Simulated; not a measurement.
Phonons of a relaxed structure of Pb by density-functional perturbation theory (low response-accuracy setting, no LO–TO term) at Γ and zone-boundary points with q components 0 or ½ of the primitive reciprocal vectors. Computed with r2SCAN (plane waves to 500 eV, PAW, scalar-relativistic). Γ-centred k-mesh 16×16×16, Fermi–Dirac smearing 0.05 eV. The values are rounded to 5 cm⁻¹; in metals and narrow-gap cells they move by 10 % and more with mesh and smearing.

```yaml
crystal:
  lattice:
    - [0.00000, 2.49563, 2.49563]
    - [2.49563, 0.00000, 2.49563]
    - [2.49563, 2.49563, 0.00000]
  atoms:
    - { symbol: Pb, position: [0.00000, 0.00000, 0.00000] }
```

Space group Fm-3m (No. 225), fcc (Cu type).

```tsv
q	wavenumbers (cm⁻¹; i marks imaginary)
Γ	0 (×3)
L (½, 0, 0)	30 (×2), 65
X (½, ½, 0)	25 (×2), 50
```

No instability shows at these points (nothing beyond 15i cm⁻¹, the threshold used here). Other wavevectors were not sampled, so this does not prove stability.

No spin polarisation in the result.
